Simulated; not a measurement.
One crystal and one scan (energy over volume and axial ratio) at two levels, PBE (plane waves to 420 eV, PAW, scalar-relativistic) and PBEsol (plane waves to 420 eV, PAW, scalar-relativistic), each from its own relaxed cell and on its own mesh.

The crystal is CoPdO2 (usually written PdCoO2; delafossite type, space group R-3m); volume and axial ratio are varied about the relaxed values (subscript 0).

Energies are smeared free energies. CoPdO2 is run without spin polarisation and with no Hubbard U. CoPdO2 was placed on the delafossite prototype, the structure in which this metallic oxide is known. CoPdO2 was relaxed with its symmetry unable to fall. As the atoms are clamped, bonds stretch with the cell, which overstates energies and stresses. With partly filled bands, the response to shear is sensitive to the k mesh, so small differences along c/a are uncertain.

```
quantity                                                                                      run 1  run 2
--------------------------------------------------------------------------------------------  -----  -----
Lattice constant a (Å)                                                                        2.815  2.862
Lattice constant c (Å)                                                                        17.63  17.83
Relaxed volume (Å³/atom)                                                                      10.08  10.54
Modulus against c/a change at fixed volume, (3/4V)·∂²E/∂(ln c/a)² (fit, atoms clamped) (GPa)    190    170
```

Q: Which run is which level?

A: Run 2 is PBE, run 1 is PBEsol. PBE gives the higher value for: lattice constant a; lattice constant c; relaxed volume. PBE gives the lower value for: modulus against c/a change at fixed volume. Neither level is exact: the differences show how much the result hangs on the functional.

(A scan under strain: stresses follow from slopes of the energy per volume, elastic moduli from its curvatures.)
